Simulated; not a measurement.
## Be6N and its competing phases

Theory: DFT PBE, scalar-relativistic, plane waves, PAW. Settings: cutoff 420 eV, Γ-centred meshes spaced at most about 0.3 Å⁻¹, and about 0.25 Å⁻¹ or finer for metals (2π included), Gaussian smearing. No spin polarisation.

The zero of energy is the elements' standard structures at the same level (N₂ as a molecule); no fitted shifts are applied.

These are static total energies at zero pressure.

The competitors are the elements and 1 reference phase of this chemical system (from databases or known types: Be3N2), relaxed at the same level; other known phases may be missing.

The candidate was reached from: LiC6 type (P6/mmm).

```
Be N
1.0
     6.38506    0.00000    0.00000
    -3.19253    5.52962    0.00000
     0.00000    0.00000    2.03078
Be N
6 1
Direct
  0.00000 0.33438 0.50000
  0.66562 0.66562 0.50000
  0.33438 0.00000 0.50000
  0.00000 0.66562 0.50000
  0.33438 0.33438 0.50000
  0.66562 0.00000 0.50000
  0.00000 0.00000 0.00000
```

**Question.** Into what would it decompose?

**Answer.** Its formation energy is 1.190 eV/atom. The lowest competing mixture at this composition is this:

```csv
phase,space group,source,share of atoms,ΔE_f (eV/atom)
Be,-,element,0.6429,0.000
Be3N2,Ia-3 (No. 206),Materials Project,0.3571,-1.053
```

The mixture lies at -0.376 eV/atom, and the candidate lies 1.57 eV/atom above it. The candidate matches no cell in the subsets of the Crystallography Open Database and the Materials Project at hand. A phase this far over the hull is unlikely to be made.
